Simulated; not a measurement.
A starting guess for Si$_{2}$W:

```
CELL_PARAMETERS angstrom
      0.00000     4.10716     4.24796
      2.38468     0.00000     4.24796
      2.38468     4.10716     0.00000
ATOMIC_POSITIONS crystal
  Si 0.66350 0.33650 0.66350
  Si 0.33650 0.66350 0.33650
  Si 0.58650 0.91350 0.58650
  Si 0.91350 0.58650 0.91350
  W  0.00000 0.00000 0.00000
  W  0.25000 0.25000 0.25000
```

Q: What pressure and largest force component does DFT-PBEsol with PAW potentials find here?

A: -6.5 GPa and 0.17 eV/Å.

Q: Cell and atoms are relaxed under the start's symmetry. What changes?

A: The volume shrinks by 3.9 % and the energy changes by -44 meV/atom; space group Fddd. Structure at the end of this first relaxation, on a coarse k-mesh:
```
CELL_PARAMETERS angstrom
      0.00000     3.92622     4.46922
      2.27838     0.00000     4.46922
      2.27838     3.92622     0.00000
ATOMIC_POSITIONS crystal
  Si 0.66428 0.33572 0.66428
  Si 0.33572 0.66428 0.33572
  Si 0.58572 0.91428 0.58572
  Si 0.91428 0.58572 0.91428
  W  0.00000 0.00000 0.00000
  W  0.25000 0.25000 0.25000
```

The cell is a constructed one: a structure type filled with these elements; neither database checked (COD, Materials Project) lists it. It is not the phase usual at ambient conditions (space group No. 139). Symmetry was held in the PBEsol relaxation; its stability against distortions is not shown here. The run is not spin-polarised. Scalar-relativistic: spin–orbit coupling is off unless named, which matters more the heavier the elements.

Potentials: the earlier of the program's two PAW sets. The files were generated under PBE; for other functionals the program regenerates the frozen cores, and for LDA and PBEsol the local potential too.
